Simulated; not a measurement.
WSe2 (P6_3/mmc), relaxed with PBE (plane waves, PAW): a = b = 3.321 Å, c = 15.269 Å, α = β = 90.00°, γ = 120.00°.

| Quantity | Result |
|---|---|
| gap (eV) | 1.47 |
| ΔH_f (eV/atom) | -0.56 |
| electron conductivity mass (mₑ) | 0.67 |

Task: The same phase is relaxed and computed with r²SCAN+D4 in the same code. What are the cell and these values now?

Result: a = b = 3.303 Å, c = 13.227 Å, α = β = 90.00°, γ = 120.00°.

- gap (eV) = 1.17
- ΔH_f (eV/atom) = -0.62
- electron conductivity mass (mₑ) = 0.50

Relaxed far from the usual cell of the phase: WSe2, P6_3/mmc (W on 2c, Se on 4f) with PBE. Weakly bound layers, chains or molecules computed without a dispersion correction, so cells and soft constants are ill determined: WSe2, P6_3/mmc (W on 2c, Se on 4f) with PBE. All cells were relaxed under the symmetry of their starts (and spin orders); stability against distortions was not tested throughout. Rows with no word on spin ran without spin polarisation. Scalar-relativistic: spin–orbit coupling is off unless named, which matters more the heavier the elements.

Potentials: the later of the program's two PAW sets.

The program is a plane-wave DFT code.

Formation energies count from the lowest solids of the elements computed at the same level, not from gases.
